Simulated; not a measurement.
Settings compared: GdO

The input file (plane waves):

```yaml
crystal:
  lattice:
    - [2.584073, 5.168146, 2.584073]
    - [2.584073, 0.0, 2.584073]
    - [-2.584073, 0.0, 2.584073]
  atoms:
    - { symbol: Gd, position: [0.0, 0.0, 0.0], spin: 6.6 }
    - { symbol: Gd, position: [0.5, 0.0, 0.5], spin: -6.6 }
    - { symbol: O, position: [0.0, 0.5, 0.5] }
    - { symbol: O, position: [0.5, 0.5, 0.0] }
kpoints:
  mp_grid: { grid: [6, 6, 6], shift: [0, 0, 0] }
magnetization:
  spin_polarized: true
scf:
  occupations: { method: tetrahedron }
hamiltonian:
  pseudopotentials: { kind: paw }
  xc: pbe
  hubbard:
    projectors: all-electron-ortho-atomic
    sites: [{ species: Gd, l: f, u_eff: 2.72 }]
    double_counting: amf
basis:
  ecutwfc: 420
output:
  forces: true
  stress: true
  eigenvalues: true
```

Launch command:

```bash
dft run input.yaml --threads 1 --pin off --max-ram 2560MiB --backend cpu --events-out ev --progress --plain --runs-dir out
```

Origin of the cell: a known structure type with other elements, at an estimated volume, so it need not be a known compound.

Output of this run (shortened):

```
SCF iter   1: F=—  HF=-19803.935354 eV  Δρ=2.19e-1  dr2=3.71e1  dr2_m=2.26e1  M=0.000 μB ∫|m|=11.860 μB  defer=9
SCF iter   2: F=—  HF=-19800.285250 eV  Δρ=1.22e-1  dr2=2.40e0  dr2_m=8.37e0  M=-0.000 μB ∫|m|=13.945 μB  defer=286
SCF iter   3: F=—  HF=-19797.263405 eV  Δρ=2.71e-2  dr2=1.17e0  dr2_m=2.60e-1  M=0.000 μB ∫|m|=13.082 μB  defer=328
SCF iter   4: F=—  HF=-19801.461997 eV  Δρ=1.74e-2  dr2=5.59e-1  dr2_m=8.94e-2  M=0.004 μB ∫|m|=13.148 μB  defer=322
SCF iter   5: F=—  HF=-19803.993094 eV  Δρ=4.39e-2  dr2=2.08e0  dr2_m=5.46e-1  M=-0.030 μB ∫|m|=14.017 μB  defer=322
[… 14 lines left out …]
SCF iter  20: F=—  HF=-19805.106508 eV  Δρ=3.52e-5  dr2=1.20e-6  dr2_m=1.95e-7  M=-0.000 μB ∫|m|=13.711 μB  defer=310
SCF iter  21: F=—  HF=-19805.106503 eV  Δρ=8.88e-6  dr2=1.34e-7  dr2_m=1.70e-8  M=0.000 μB ∫|m|=13.711 μB  defer=310
SCF iter  22: F=—  HF=-19805.106501 eV  Δρ=1.01e-5  dr2=2.09e-7  dr2_m=2.10e-8  M=0.000 μB ∫|m|=13.711 μB
SCF iter  23: F=—  HF=-19805.106501 eV  Δρ=9.19e-6  dr2=1.20e-7  dr2_m=1.99e-8  M=-0.000 μB ∫|m|=13.711 μB  defer=310
SCF iter  24: F=-19805.106503 eV  HF=-19805.106503 eV  Δρ=4.46e-6  dr2=3.37e-8  dr2_m=5.61e-9  M=-0.000 μB ∫|m|=13.711 μB
SCF 1 converged in 24 iterations: F = -19805.106503 eV  dr2 = 3.37e-8
this state was not tested for a lower state beside it, because cold or Methfessel-Paxton smearing, or corrected tetrahedra, fill the levels in a way that the test cannot read (fill_not_monotonic; see scf.lower_state_search)
SCF converged after 24 iterations
Magnetization: -0.0001 μB (24.0000 up, 24.0000 down)
Absolute magnetization: 13.7137 μB (∫|ρ↑−ρ↓|, with the PAW one-centre terms)
Spin contamination: 6.7491 ħ² per cell (⟨S²⟩ above its minimum at these occupations)
Per-site moments (μB) at R_I (Å): [(6.644014, 1.065930), (-6.644069, 1.065930), (-0.004075, 1.065930), (0.004075, 1.065930)]
Free energy (F): -19805.106503 eV
Harris-Foulkes:  -19805.106503 eV  (|F-HF|=3.18e-8)
Internal energy: -19805.106091 eV  (E = F + TS)
E sigma→0 (E₀):  -19805.106503 eV
Entropy (-TS):   -0.000412 eV (-0.103 meV/atom)
Fermi energy:    14.622280 eV
--- Per-component energies (eV) ---
  E_band       = 73.476697
  E_kinetic    = 1138.884246
  E_local      = -4325.195439  (includes V_loc(G=0)·N_el)
  E_nonlocal   = 701.102787
  E_hartree    = 1770.632023
  E_xc         = -608.450650
  E_vxc        = -687.110713  (∫ρ·V_xc dr)
  E_hubbard    = -0.181490  (on-site DFT+U / exact-exchange correction)
  E_vhub       = -0.362982  (the Hubbard potential's part of the band-sum identity)
  E_paw        = -13227.259414  (= ΣΔE_a)
  E_vpaw       = -295.108524  (= ΣTr[D̂ρ^β])
  E_aug_tail   = 0.004721  (compensation charges beyond the density's cutoff)
  E_ewald      = -5254.642875
[… 5 lines left out …]
  atom   1  Gd     0.000000    -0.000000     0.000000
  atom   2  Gd     0.000000    -0.000000     0.000000
  atom   3  O     -0.000000     0.000000     0.000000
  atom   4  O      0.000000     0.000000     0.000000
  max |Σ_I F_I| component: 0.0 eV/Å
--- Stress (GPa, compression-positive) ---
      -12.831609       0.000000      -0.000000
        0.000000     -13.031517      -0.000000
       -0.000000       0.000000     -12.831609
  P = ⅓ Tr σ = -12.8982 GPa (-128.982 kbar)
Occupation matrices written to <dir>
```

The same input was run again with these changes:

1. `scf.initial_density.chi_scale` default → 0.0; `scf.occupations.method` tetrahedron → tetrahedron_uncorrected
2. `kpoints.mp_grid.grid` [6, 6, 6] → [4, 4, 4]; `hamiltonian.hubbard` { projectors: all-electron-ortho-atomic, sites: [{ species: Gd, l: f, u_eff: 2.72 }], double_counting: amf } → { sites: [{ species: Gd, l: f, u_eff: 4.0 }], double_counting: fll }; `basis.ecutrho_ratio` default → 6
3. `magnetization` { spin_polarized: true } → { spin_polarized: true } (starts: flip); typed moments: Gd1 6.6, Gd2 6.6
4. `scf.initial_density.chi_scale` default → 0.3; `scf.mixing.preconditioner` default → local_kerker; `hamiltonian.xc` pbe → pbesol

```csv
run,end,SCF iterations,P (GPa),max force component (eV/Å),moment (μB),ΔE(σ→0) (meV/atom)
base,converged,24,-12.90,0.000,0.00,0
1,converged,25,-12.60,0.000,0.00,18.54
2,converged,13,-14.54,0.000,0.00,–
3,converged,18,-12.91,0.000,13.23,0.79
4,converged,29,-18.04,0.000,0.00,–
```

Energies are compared only where functional, datasets, charge and starting cell are the same.

Not properties of the system: run 2 (too coarse or loose: `kpoints.mp_grid.grid` = [4, 4, 4]).

Caveats of the base run: forces and stress under tetrahedra may miss the slope of the energy; no spin-orbit coupling, though heavy elements are present; one start, so the magnetic state may not be the lowest; the k mesh is coarse if the cell is a metal.

The base run took 35 s on 1 thread of Arm Neoverse V1, with other jobs on the host, peak memory 0.53 GiB, from the program's own first density.
